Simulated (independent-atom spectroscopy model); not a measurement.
Simulated: angle-resolved photoelectron peak ratio of a uniform film on a substrate, with effective attenuation lengths from TPP-2M inelastic mean free paths (nominal band gaps) corrected for elastic scattering by the single-scattering albedo, Dirac-Hartree-Slater cross sections, magic-angle geometry in the dipole approximation. Angles are from the surface normal. Film Au (18.4 g/cm³) on Si (2.33 g/cm³), photon energy 9251.7 eV, peaks Au 3p3/2 (film) and Si 1s (substrate).

Attenuation lengths: 4.66 nm for the film peak in the film, 5.23 nm for the substrate peak in the film and 12.1 nm in the substrate.

Question: The model is R = R∞·[1 − exp(−d/(L_f cos θ))]/exp(−d/(L_s cos θ)), with L_f and L_s the lengths of the film and substrate peaks in the film, and R∞ = 2.594 the ratio of the two bulk signals. How thick is the film?

```
emission angle (°)  film/substrate ratio
                 0                  1.49
                10                  1.51
                20                  1.60
                30                  1.77
                40                  2.07
                45                  2.29
                50                  2.60
                55                  3.03
```

Answer: d = 2.2 nm. At normal emission 1 − exp(−d/L_f) = 0.376 and exp(−d/L_s) = 0.657, which gives R ≈ 1.49.
